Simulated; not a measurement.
Nb3Sn, one structure, two calculations

Cell: a structure deposited in the COD, whose atoms a relaxation with PBE at fixed cell left in place.

```cif
data_Nb3Sn
_symmetry_space_group_name_H-M 'Pm-3n'
_symmetry_Int_Tables_number 223
_cell_length_a 5.2821
_cell_length_b 5.2821
_cell_length_c 5.2821
_cell_angle_alpha 90.000
_cell_angle_beta 90.000
_cell_angle_gamma 90.000
loop_
_atom_site_label
_atom_site_type_symbol
_atom_site_symmetry_multiplicity
_atom_site_Wyckoff_symbol
_atom_site_fract_x
_atom_site_fract_y
_atom_site_fract_z
Nb Nb 6 c 0.2500 0.0000 0.5000
Sn Sn 2 a 0.0000 0.0000 0.0000
```

One atom of each set is listed.

First run. Level of theory: DFT, PBE, plane waves and PAW, scalar-relativistic, 420 eV cutoff, Γ-centred 6×6×6 k-points, Fermi–Dirac smearing 0.05 eV.

```csv
site,V_zz (10²¹ V/m²),η
Nb,5.91,0.00
```

Second run. The same atoms and settings, except that the functional is r2SCAN and the cutoff is 500 eV.

Question: Given the first result, estimate the second.

Answer: 

```json
{"site": "Nb", "V_zz": "6.09", "η": "0.00", "change of V_zz": "+0.18"}
```

The largest change of V_zz is on Nb, from 5.91 to 6.09. In per cent, |V_zz| changes by +3 on Nb (all sites that start above 2). Sites without a gradient aren't listed.

The run finds no gap above 0.1 eV (a metal, or nearly one), so the gradients can move by 10 % or more with the k-mesh. Without spin–orbit coupling (the program notes it for Nb and Sn) the gradients can shift by some per cent, and by up to a factor of two, as the program warns.

Of two timed runs behind this (inputs of 8 atoms), the shorter took 16 s of wall time and the longer 33 s, on one thread of Arm Neoverse V2. Launch command: `dft run input.yaml --threads 1 --pin off --max-ram 3072MiB --backend cpu --events-out ev --progress --plain --runs-dir out`. The hosts were shared, and the program was a development build.
